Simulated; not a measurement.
# RaCu₃ in the TiAl3-type structure

Computed with an electronic-structure code (plane waves, PAW, 600 eV cutoff): PBEsol, scalar-relativistic, no spin polarisation, Γ-centred 10×10×10 mesh, 0.05 eV Gaussian smearing; PAW files: the program's generated set soft_2.

```
Ra Cu
1.0
    -2.46039    2.46039    3.57270
     2.46039   -2.46039    3.57270
     2.46039    2.46039   -3.57270
Ra Cu
1 3
Direct
  0.00000 0.00000 0.00000
  0.50000 0.50000 0.00000
  0.75000 0.25000 0.50000
  0.25000 0.75000 0.50000
```

The start was a prototype's sites filled with these elements, not a measured cell.

The cell is relaxed to zero pressure at this level.

Path: Γ–X–P–N–Γ–M–S | S0–Γ | X–R | G–M, with Γ = (0.000, 0.000, 0.000), X = (0.000, 0.000, 0.500), P = (0.250, 0.250, 0.250), N = (0.000, 0.500, 0.000), M = (0.500, 0.500, -0.500), S = (0.369, 0.631, -0.369), S0 = (-0.369, 0.369, 0.369), R = (-0.237, 0.237, 0.500), G = (0.500, 0.500, -0.237) in reciprocal vectors of the calculation's cell.

Question: Is it a metal or an insulator, and if it has a gap, where are the band edges on this path?

Answer: A metal: bands cross the Fermi level.

Bands as a text map, energy in eV from the Fermi level (dashes), each leg drawn with the same width:
```
  4.86 |  **   ***         **      *      *  ***     ** *   *****        **  
  4.57 |***   *****       ***       *      **   *        ****** *       *  **
  4.29 |  **       *          *  *    **         ***  *          *     *     
  4.00 | *          *        *       *                   *        *          
  3.71 |**           *      *  *  * *               * **  **       ** *      
  3.43 |*             *****     * ***                   * **         *       
  3.14 |  *          * *   *     **   *              *  **         ** *      
  2.86 | *          *   * **         *               *   *        *    *     
  2.57 |           *     *                            *  *       *      *    
  2.29 | *       **         *    **  *                  *      **        **  
  2.00 |  *   ***            ****  *      ******    *  *  * ***            **
  1.71 |*    ** *                   * *  *    ******* * *  *  *           *  
  1.43 |*   **   *               ****   *       **   *   ***             *   
  1.14 | ****     *       *    ***   ***                 **    *             
  0.86 | *               * *****   * * *                        *       *    
  0.57 |    *      *    *                               *                    
  0.29 |  *         *  *   *      *   * *                *       *     *     
  0.00 |---*-*-------*----*------------***-------------*----------*---*------
 -0.29 |    **************       *       *******        *   ****   **********
 -0.57 |       ********                   *     ********    *************    
 -0.86 |              ***      **          *****  ****             ***   ****
 -1.14 |            **  *******                   **             **   **     
 -1.43 |      ******     *                ********  *       *****       *****
 -1.71 |*********************************************************************
 -2.00 |*********************************************************************
 -2.29 |*********************************************************************
 -2.57 |  *************************   *******************   *****************
 -2.86 |******       ***** ***   *********          ********      *****      
        Γ      X      P      N      Γ      M      SS       ΓX      RG       M
```

The calculation's cell holds 77 valence electrons, an odd number. Without magnetic order each band takes two, so one stays part-filled and the crystal must be a metal. (Only strong correlation, outside this picture, could make a Mott insulator of it.)

Spin–orbit coupling, which matters for such heavy elements, is left out.

Time and hardware: the PBEsol single point behind this (4 atoms in its input) took 70 s of wall time on 4 threads (processor not recorded). The program was a development build.
